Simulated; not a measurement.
Input:

Input:
```yaml
crystal:
  lattice:
    - [-1.9622241841, 1.9622241841, 5.8330438588]
    - [1.9622241841, -1.9622241841, 5.8330438588]
    - [1.9622241841, 1.9622241841, -5.8330438588]
  atoms:
    - { symbol: Sr, position: [0.0, 0.0, 0.0] }
    - { symbol: Fe, position: [0.25, 0.75, 0.5] }
    - { symbol: Fe, position: [0.75, 0.25, 0.5] }
    - { symbol: As, position: [0.648873034, 0.648873034, 0.0] }
    - { symbol: As, position: [0.351126966, 0.351126966, 0.0] }
kpoints:
  mp_grid: { grid: [15, 15, 15] }
  band_path:
    path:
      - [[0.0, 0.0, 0.0], [0.0, 0.0, 0.5], [0.25, 0.25, 0.25], [0.0, 0.5, 0.0], [0.0, 0.0, 0.0], [0.5, 0.5, -0.5], [0.2782909006, 0.7217090994, -0.2782909006]]  # Γ-X-P-N-Γ-M-S
      - [[-0.2782909006, 0.2782909006, 0.2782909006], [0.0, 0.0, 0.0]]  # S_0-Γ
      - [[0.0, 0.0, 0.5], [-0.0565818012, 0.0565818012, 0.5]]  # X-R
      - [[0.5, 0.5, -0.0565818012], [0.5, 0.5, -0.5]]  # G-M
    npoints: 12
hamiltonian:
  xc: r2scan
  pseudopotentials: { kind: paw }
scf:
  n_extra_bands: 10
  convergence: { dr2_threshold: 0.0000000001 }
  occupations: { method: gaussian, width: 0.05 }
checkpoint: { write: metal.run }
output:
  forces: true
  stress: true
  eigenvalues: true
  cutoff_correction: 700 eV
  dos:
    e_range: [-15.0, 12.0]
    de: 0.05
    nscf_kmesh: { grid: [22, 22, 22] }
    projected: { site_lists: { cell: [As, Fe, Sr] } }
```

Output (shortened):

```
basis.fft_grid_basis auto: the FFT boxes are laid along the combinations [[1, 0, 1], [0, 1, 1], [0, 0, 1]] of the cell's own vectors, 3.924, 3.924 and 6.459 Å …
Pseudopotential: Sr, paw, valence charge 10
Pseudopotential: Fe, paw, valence charge 16
Pseudopotential: As, paw, valence charge 15
Functional definition: r2SCAN
Crystal: 5 atoms, lattice volume = 89.836 Å³
Basis set: ecut = 500 eV, 2293 PW (Γ), FFT grids on a1+a3, a2+a3, a3, exchange–correlation on 120×120×192 points (64 copies of the dense FFT grid, shifted against one another)
Bands: 46, of which v1, the nominal top of the filled ones, is band 36 counted from 1 (35 counted from 0)
Symmetry: 16 space group operations
Space group: I4/mmm (ITA 139), of the structure as read, at distance tolerance 4.5e-5 Å
k-points: 288 of 3375
SCF iter   1: F=—  HF=-22257.914259 eV  |F-HF|=—  |Δ(HF+E_count)|=         —  Δρ=9.45e-3  dr2=1.68e-1  dr2_τ=1.27e-1  ethr=1.77e-3  ⟨swp⟩=7.6  Hψ=58833  notcnv=0  defer=127
preconditioner: auto → Kerker (q_TF=auto, 2.629 Å⁻¹)
SCF iter   2: F=—  HF=-22258.104448 eV  |F-HF|=—  |Δ(HF+E_count)|=   1.90e-1  Δρ=5.66e-3  dr2=3.29e-2  dr2_τ=9.37e-4  ethr=2.33e-4  ⟨swp⟩=2.3  Hψ=21332  notcnv=0  defer=1373
SCF iter   3: F=—  HF=-22258.104582 eV  |F-HF|=—  |Δ(HF+E_count)|=   1.34e-4  Δρ=7.38e-3  dr2=7.35e-2  dr2_τ=4.14e-4  ethr=4.57e-5  ⟨swp⟩=2.4  Hψ=23750  notcnv=0  defer=1373
SCF iter   4: F=—  HF=-22258.097567 eV  |F-HF|=—  |Δ(HF+E_count)|=   7.01e-3  Δρ=1.72e-3  dr2=6.68e-3  dr2_τ=4.66e-5  ethr=4.57e-5  ⟨swp⟩=2.0  Hψ=15820  notcnv=0  defer=1373
SCF iter   5: F=—  HF=-22258.096422 eV  |F-HF|=—  |Δ(HF+E_count)|=   1.15e-3  Δρ=1.55e-3  dr2=2.13e-3  dr2_τ=6.89e-5  ethr=9.28e-6  ⟨swp⟩=2.0  Hψ=16714  notcnv=0  defer=1373
SCF iter   6: F=—  HF=-22258.096179 eV  |F-HF|=—  |Δ(HF+E_count)|=   2.43e-4  Δρ=3.78e-4  dr2=2.52e-4  dr2_τ=7.71e-6  ethr=2.96e-6  ⟨swp⟩=2.0  Hψ=15508  notcnv=0  defer=1373
SCF iter   7: F=—  HF=-22258.096177 eV  |F-HF|=—  |Δ(HF+E_count)|=   1.78e-6  Δρ=4.02e-4  dr2=1.76e-4  dr2_τ=1.65e-6  ethr=3.50e-7  ⟨swp⟩=2.2  Hψ=21830  notcnv=0  defer=1373
SCF iter   8: F=—  HF=-22258.096180 eV  |F-HF|=—  |Δ(HF+E_count)|=   2.61e-6  Δρ=6.70e-5  dr2=6.11e-6  dr2_τ=4.72e-8  ethr=2.45e-7  ⟨swp⟩=1.9  Hψ=13386  notcnv=0  defer=1373
SCF iter  15: F=-22258.096181 eV  HF=-22258.096181 eV  |F-HF|=0.00e0  |Δ(HF+E_count)|=  7.28e-12  Δρ=1.23e-7  dr2=1.55e-11  dr2_τ=2.29e-13  ethr=1.00e-12  ⟨swp⟩=11.6  Hψ=61329  notcnv=0
SCF 1 converged in 15 iterations: F = -22258.096181 eV  dr2 = 1.55e-11
NSCF: frozen V_eff on 112 k-points
NSCF: frozen V_eff on 834 k-points
SCF converged after 15 iterations
Free energy (F): -22258.096181 eV
Harris-Foulkes:  -22258.096181 eV  (|F-HF|=0.00e0)
Internal energy: -22258.093049 eV  (E = F + TS)
E sigma→0 (E₀):  -22258.094615 eV
Entropy (-TS):   -0.003131 eV (-0.626 meV/atom)
Estimated correction to a cutoff of 700 eV: -0.006579 eV
Fermi energy:    13.261431 eV
--- Per-component energies (eV) ---
  E_band       = -1075.649883
  E_kinetic    = 1169.900476
  E_local      = -11057.591576  (includes V_loc(G=0)·N_el)
  E_nonlocal   = -697.638766
  E_hartree    = 5201.082390
  E_xc         = -542.901105
  E_vxc        = -689.431230  (∫ρ·V_xc dr)
  E_paw        = -9168.896971  (= ΣΔE_a)
  E_vpaw       = -245.984997  (= ΣTr[D̂ρ^β])
  E_aug_tail   = 0.000515  (compensation charges beyond the density's cutoff)
  E_vtau       = 42.931341  (kinetic-family band-sum trace: ∫τ·v_τ [+ j·A + Jᵃ·Aᵃ] dr)
  E_ewald      = -7158.408210
  E_core_change = -3.639802  (= ΣΔE_core)
  E_smearing   = -0.003131  (= −TS)
  E_closure    = 0.000000  (closes the sum)
  Σ components = -22258.096181   (vs F -22258.096181, Δ=0.00e0)
  [band-id]    e_kinetic+e_local+e_nonlocal+2·e_hartree+e_vxc+e_vpaw+e_augmentation_tail+e_vtau = -1075.649456   (vs E_band -1075.649883, Δ=4.27e-4)
--- Forces (eV/Å), atoms counted from 1 ---
  atom   1  Sr     0.00000000     0.00000000     0.00000000
  atom   2  Fe     0.00000000     0.00000000     0.00000000
  atom   3  Fe     0.00000000     0.00000000     0.00000000
  atom   4  As     0.00000000     0.00000000     0.00508225
  atom   5  As     0.00000000     0.00000000    -0.00508225
  max |Σ_I F_I| component: 3.19e-17 eV/Å
--- Stress (GPa, compression-positive) ---
       -0.006860       0.000000       0.000000
        0.000000      -0.006860       0.000000
        0.000000       0.000000      -0.005246
  P = ⅓ Tr σ = -0.0063 GPa (-0.063 kbar)
--- Band table (eV; the first three rows and the last of 288) ---
  k-point 0: bands = ["-76.4720", "-76.4555", "-41.3362", "-41.3362", "-41.2495", "-41.2495", "-41.1001", "-41.0801", "-23.6758", "-23.0045", "-23.0045", "-23.0042", "-23.0042", "-22.9973", "-22.9938", "-22.9931", "-22.9893", "-22.9753", "-22.9721", …
  k-point 1: bands = ["-76.4716", "-76.4559", "-41.3367", "-41.3321", "-41.2538", "-41.2491", "-41.0996", "-41.0805", "-23.6745", "-23.0047", "-23.0045", "-23.0044", "-23.0043", "-22.9973", "-22.9938", "-22.9929", "-22.9892", "-22.9752", "-22.9722", …
  k-point 2: bands = ["-76.4706", "-76.4568", "-41.3382", "-41.3205", "-41.2659", "-41.2481", "-41.0983", "-41.0816", "-23.6708", "-23.0053", "-23.0048", "-23.0045", "-23.0045", "-22.9973", "-22.9937", "-22.9922", "-22.9891", "-22.9750", "-22.9724", …
  k-point 287: bands = ["-76.4718", "-76.4557", "-41.3353", "-41.3353", "-41.2505", "-41.2505", "-41.0998", "-41.0803", "-23.6750", "-23.0056", "-23.0056", "-23.0033", "-23.0031", "-22.9978", "-22.9933", "-22.9931", "-22.9891", "-22.9751", "-22.9723", …
```

Cost: very roughly 8 core-minutes on shared cores.

The workflow started from a Materials Project entry (that database holds measured and hypothetical structures alike); the Crystallography Open Database files this formula in space group No. 139, but the cells were not matched. Its standing as an ambient phase is unchecked. The cell was relaxed with r²SCAN under the symmetry of its start; its stability against distortions is not shown here. The run is not spin-polarised. Scalar-relativistic: spin–orbit coupling is off unless named, which matters more the heavier the elements.

Potentials: the later of the program's two PAW sets.

The program is a plane-wave DFT code.
